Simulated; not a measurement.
Mo₂NO₂:
```xyz
5
Lattice="2.8480 0.0000 0.0000 -1.4240 2.4664 0.0000 0.0000 0.0000 37.0000" Properties=species:S:1:pos:R:3 pbc="T T F"
O      0.0000     0.0000    15.9164
Mo     1.4240     0.8221    17.0959
N      0.0000     0.0000    18.5000
Mo     0.0000     1.6443    19.9041
O      0.0000     0.0000    21.0836
```
Free-standing layer in the xy plane with vacuum along z and no interaction between images.

Relaxed with r²SCAN+D4.

Q: All from plane-wave PAW r²SCAN+D4, unless another level is named. Give the electronic character.

A: metallic.

Q: And the work function?

A: 5.69 eV.

Q: Predict the gap with spin–orbit coupling.

A: none.

Space group P-3m1 (M2XT2 MXene (hcp sites)-type). The layer was typed in or built on a layer type; whether it exists free-standing was not checked. The r²SCAN+D4 relaxation kept the symmetry of its start; its stability against distortions is not shown here. The workflow began spin-polarised and lost its moments. No Hubbard U is applied. Scalar-relativistic: spin–orbit coupling is off unless named, which matters more the heavier the elements.

Potentials: the later of the program's two PAW sets.
